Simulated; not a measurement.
With the unnamed program at the PBEsol level (PAW), ReC in the rock salt structure (Fm-3m) relaxes to a = 4.311 Å. C has 6 nearest neighbours from 2.16 Å (octahedral). Against the elements it lies at 0.85 eV/atom, with no fitted shifts.

Electronic character: metallic (no gap). Gap from PBEsol with spin–orbit coupling: none (metallic).

The bulk modulus is 397 GPa. The relaxed-ion elastic constants in GPa are C11 = 685, C12 = 254, C44 = -75.0. The highest mode at Γ lies at 217 cm⁻¹.

The start of the workflow was typed in or built on a structure type; neither database checked (COD, Materials Project) lists it. Its standing as an ambient phase is unchecked. Symmetry was held in the PBEsol relaxation. At this level the phase is mechanically unstable. No spin polarisation was allowed. Its formation energy is positive at this level, so the cell may be metastable or incomplete. As this level gives no gap, shear constants depend on the k-mesh and smearing (Fermi–Dirac, 0.1 eV here). As this level gives no gap, phonon frequencies hold no LO–TO term and depend on the k-mesh and smearing (Fermi–Dirac, 0.1 eV here). On the denser mesh and wider smearing of the elastic run this cell carries a stress of 0.4 GPa. The references are the lowest solids computed at this level, not always the standard phases. Scalar-relativistic: spin–orbit coupling is off unless named, which matters more the heavier the elements.

Potentials: the earlier of the program's two PAW sets. The files were generated under PBE; for other functionals the program regenerates the frozen cores, and for LDA and PBEsol the local potential too.
